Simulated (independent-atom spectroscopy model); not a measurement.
X-ray reflectivity of ZrO₂ / Si

Calculated: specular X-ray reflectivity by Parratt recursion with Névot-Croce roughness and Henke factors; no beam divergence or background; θ is the grazing angle of incidence, not 2θ. Photon energy 17479.3 eV; layers from the top.

```csv
layer,density (g/cm³),thickness (nm),roughness of its top (nm)
ZrO₂,5.05,6.01,0.22
Si,2.33,substrate,0.97
```

| θ (°) | log₁₀ R |
| --- | --- |
| 0.1 | -0.02 |
| 0.15 | -0.74 |
| 0.2 | -1.26 |
| 0.25 | -1.83 |
| 0.3 | -2.46 |
| 0.35 | -3.04 |
| 0.4 | -3.19 |
| 0.45 | -3.20 |
| 0.5 | -3.31 |
| 0.55 | -3.52 |
| 0.6 | -3.77 |
| 0.65 | -3.99 |
| 0.7 | -4.14 |
| 0.75 | -4.24 |
| 0.8 | -4.34 |
| 0.85 | -4.46 |
| 0.9 | -4.59 |
| 0.95 | -4.71 |
| 1 | -4.83 |
| 1.05 | -4.93 |
| 1.1 | -5.03 |
| 1.15 | -5.13 |
| 1.2 | -5.23 |
| 1.25 | -5.32 |
| 1.3 | -5.42 |
| 1.35 | -5.51 |
| 1.4 | -5.60 |
| 1.45 | -5.69 |
| 1.5 | -5.78 |
| 1.55 | -5.87 |
| 1.6 | -5.96 |
| 1.65 | -6.04 |
| 1.7 | -6.13 |
| 1.75 | -6.21 |
| 1.8 | -6.30 |
| 1.85 | -6.38 |
| 1.9 | -6.47 |
| 1.95 | -6.55 |
| 2 | -6.63 |
| 2.05 | -6.72 |
| 2.1 | -6.80 |
| 2.15 | -6.88 |
| 2.2 | -6.97 |
| 2.25 | -7.05 |
| 2.3 | -7.14 |
| 2.35 | -7.22 |
| 2.4 | -7.30 |
| 2.45 | -7.39 |
| 2.5 | -7.47 |
| 2.55 | -7.56 |

The reflectivity stays below one half from 0.15° on. Away from its ends the grid shows no minima deeper than 0.02 in log₁₀ R, and log₁₀ R is -7.6 at 2.55°.
